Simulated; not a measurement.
YbSi2:
```cif
data_Si2Yb
_chemical_formula_sum 'Yb1 Si2'
_space_group_name_H-M_alt 'P6/mmm'
_space_group_IT_number 191
_space_group_name_Hall '-P 6 2'
_cell_length_a 3.96623
_cell_length_b 3.96623
_cell_length_c 3.75644
_cell_angle_alpha 90.000
_cell_angle_beta 90.000
_cell_angle_gamma 120.000
loop_
_atom_site_label
_atom_site_type_symbol
_atom_site_symmetry_multiplicity
_atom_site_Wyckoff_symbol
_atom_site_fract_x
_atom_site_fract_y
_atom_site_fract_z
_atom_site_occupancy
Yb1 Yb 1 a 0.00000 0.00000 0.00000 1
Si1 Si 2 d 0.33333 0.66667 0.50000 1
```

Relaxed with LDA.

### Question
Which orbitals make up the states near the Fermi level in LDA (plane waves, PAW)?

### Answer
Within 0.5 eV of the Fermi level: Yb 4f 42 %, Si 3p 23 %, Yb 5d 20 %, Si 3s 10 %. Much of the 4f share is the upper tail of the filled 4f peak near -0.6 eV, cut by the window's lower edge, so it depends on the window; at the Fermi level itself 4f, Si 3p and Yb 5d weigh about alike. Spin–orbit coupling, left out here, would split the 4f peak and move its upper part towards the Fermi level. Projections are on Löwdin-orthogonalised atomic valence shells; empty p or d shells of many metals are not among them.

### Question
Tabulate the density of states.

### Answer
States/eV per cell of 3 atoms, in 0.25 eV bins, energy from the Fermi level.

```csv
E (eV),total,Yb 4f,Si 3p,Yb 5d
-7.85,0.72,0.01,0.31,0.11
-7.60,0.61,0.01,0.27,0.09
-7.35,0.51,0.00,0.23,0.08
-7.10,0.45,0.00,0.20,0.07
-6.85,0.40,0.00,0.19,0.06
-6.60,0.37,0.00,0.18,0.06
-6.35,0.42,0.00,0.23,0.07
-6.10,0.52,0.00,0.31,0.08
-5.85,0.61,0.01,0.38,0.09
-5.60,0.73,0.01,0.48,0.10
-5.35,0.73,0.01,0.51,0.09
-5.10,1.05,0.01,0.76,0.12
-4.85,1.54,0.01,1.18,0.17
-4.60,1.67,0.02,1.26,0.23
-4.35,1.36,0.02,1.04,0.18
-4.10,1.46,0.03,1.16,0.18
-3.85,1.28,0.02,1.00,0.17
-3.60,1.26,0.02,0.97,0.19
-3.35,1.07,0.02,0.81,0.17
-3.10,0.94,0.02,0.71,0.14
-2.85,0.96,0.02,0.70,0.17
-2.60,1.05,0.02,0.70,0.26
-2.35,1.26,0.04,0.76,0.38
-2.10,1.71,0.09,0.95,0.57
-1.85,1.69,0.10,0.84,0.66
-1.60,1.31,0.16,0.52,0.54
-1.35,1.37,0.38,0.40,0.47
-1.10,3.07,1.91,0.48,0.44
-0.85,20.79,19.46,0.54,0.58
-0.60,31.44,30.71,0.35,0.32
-0.35,2.21,1.28,0.38,0.45
-0.10,1.01,0.34,0.27,0.29
0.15,0.99,0.23,0.28,0.19
0.40,1.47,0.24,0.47,0.30
0.65,2.02,0.22,0.73,0.55
0.90,1.54,0.13,0.57,0.43
1.15,1.18,0.07,0.44,0.35
1.40,1.22,0.05,0.46,0.34
1.65,1.35,0.04,0.46,0.40
1.90,1.44,0.03,0.48,0.51
2.15,1.66,0.03,0.53,0.61
2.40,1.64,0.02,0.46,0.61
2.65,1.90,0.02,0.47,0.75
2.90,2.02,0.02,0.40,0.91
3.15,1.66,0.01,0.36,0.65
3.40,1.88,0.01,0.41,0.70
3.65,1.92,0.01,0.43,0.75
3.90,1.64,0.01,0.40,0.67
4.15,1.89,0.01,0.44,0.87
4.40,1.91,0.00,0.46,0.86
4.65,1.93,0.00,0.43,0.89
4.90,2.33,0.00,0.43,1.19
```

The first step of the workflow began from a Materials Project structure, measured or hypothetical; the Crystallography Open Database files this formula in space group No. 191, but the cells were not matched. Whether it is the stable phase at ambient conditions was not checked. The cell was relaxed with LDA under the symmetry of its start; of distortions, only those at the zone centre were tested. No spin polarisation was allowed. The 4f shell is in the valence. No Hubbard U is applied. Scalar-relativistic: spin–orbit coupling is off unless named, which matters more the heavier the elements.

Potentials: the later of the program's two PAW sets.
